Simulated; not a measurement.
## CsCl-type AcP

Computed with an electronic-structure code (plane waves, PAW, 600 eV cutoff): PBE, scalar-relativistic, no spin polarisation, 10×10×10 k-mesh, Gaussian smearing of 0.05 eV. The datasets are the program's generated set soft_2.

```cif
data_structure
_symmetry_space_group_name_H-M 'Pm-3m'
_symmetry_Int_Tables_number 221
_cell_length_a 3.7691
_cell_length_b 3.7691
_cell_length_c 3.7691
_cell_angle_alpha 90.000
_cell_angle_beta 90.000
_cell_angle_gamma 90.000
_cell_volume 53.55
loop_
_atom_site_label
_atom_site_type_symbol
_atom_site_symmetry_multiplicity
_atom_site_Wyckoff_symbol
_atom_site_fract_x
_atom_site_fract_y
_atom_site_fract_z
_atom_site_occupancy
Ac1 Ac 1 a 0.00000 0.00000 0.00000 1
P1 P 1 b 0.50000 0.50000 0.50000 1
```

This is a trial structure made by placing the elements on a prototype's sites, so it needn't be the stable form.

The cell above was scaled in volume, its shape and atoms being fixed by the lattice's symmetry. Energies are counted from the cell above.

Cell and atoms are those of this level's equilibrium.

```json
{"V (Å³/atom)": "25.30", "ΔE (meV/atom)": "18.4", "P (GPa)": "4.2"}
{"V (Å³/atom)": "25.70", "ΔE (meV/atom)": "?", "P (GPa)": "?"}
{"V (Å³/atom)": "26.24", "ΔE (meV/atom)": "2.3", "P (GPa)": "1.4"}
{"V (Å³/atom)": "26.77", "ΔE (meV/atom)": "0.0", "P (GPa)": "0.0"}
{"V (Å³/atom)": "27.31", "ΔE (meV/atom)": "2.1", "P (GPa)": "-1.3"}
{"V (Å³/atom)": "27.84", "ΔE (meV/atom)": "8.3", "P (GPa)": "-2.4"}
{"V (Å³/atom)": "28.65", "ΔE (meV/atom)": "24.3", "P (GPa)": "-3.9"}
{"V (Å³/atom)": "29.45", "ΔE (meV/atom)": "47.4", "P (GPa)": "-5.2"}
```

(1) Fill in the withheld row.

(2) What do the points give for the equilibrium volume, the bulk modulus and its pressure derivative (third-order Birch–Murnaghan)?

Answers:

(1) ΔE (meV/atom): 9.4, P (GPa): 2.9.

(2) V0 = 26.77 Å³/atom, B0 = 66 GPa, B0′ = 3.9.

B0·V0 = 66.3 GPa × 26.77 Å³ = 11.08 eV/atom sets the scale: near the minimum ΔE ≈ ½ B0 V0 x², with x = V/V0 − 1, and a pressure of 0.7 GPa squeezes the volume by about 1 %. At the ends of the curve: x = −5.5 % predicts 16.7 meV/atom and the run gives 18.4; x = +10.0 % predicts 55.5 meV/atom and the run gives 47.4. The curve is steeper than the parabola on the compressed side and flatter on the expanded side: the bulk modulus rises with pressure.

No spin–orbit coupling, a notable omission for heavy elements. The run is a metal.

Timing: 8 of the runs behind this (PBE single point; inputs of 2 atoms) took 2.5 to 14 s of wall time each (median 3.3 s), on 2 threads (processor not recorded). Launch command: `dft run input.yaml --threads 2 --pin off --max-ram 3072MiB --backend cpu --events-out ev --progress --plain --runs-dir out`. The program was a development build.
